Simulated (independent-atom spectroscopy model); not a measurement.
Ni₂Te₃O₈: X-ray fluorescence

Material: Ni₂Te₃O₈, density 5.746 g/cm³ (from a DFT-relaxed cell). Calculated with the Sherman equation for a thick sample under monochromatic light: primary fluorescence only, ideal detector. Only a fixed set of main lines is modelled (Kα, Kβ; from Sc Lℓ, Lη, Lα, Lβ1-4,6,15, Lγ1-3; from Gd Mα and Mβ, which are rough), and Siegbahn partners within 80 eV are merged at their weighted mean. Lines under 1 keV or 0.3 % are left out.

Input settings:

```yaml
task: "xrf"
elements: ["Ni", "Te", "O"]
counts: [2, 3, 8]
density: 5.746   # g/cm^3
photon_energy: 20.216   # keV
incidence_angle: 45   # deg
take_off_angle: 45   # deg
```

Conditions: 20.216 keV photons, incidence 45°, take-off 45° from the surface.

```
energy (keV)  assignment  relative intensity  depth (μm)
       3.335       Te Lℓ                0.33         2.6
       3.768    Te Lα1,2                11.9         3.5
       4.029      Te Lβ1                 8.2         4.2
       4.101    Te Lβ3,4                 6.5         4.3
       4.302   Te Lβ2,15                 2.2         4.9
       4.572      Te Lγ1                0.64         2.4
       4.829    Te Lγ2,3                0.66         2.1
       7.472    Ni Kα1,2               100.0         5.3
       8.265    Ni Kβ1,3                17.2         6.8
```

The depth is the 1/e sampling depth of each line in this geometry.

No peak is listed for O: its lines are not excited, lie outside the range or fall under the cut.
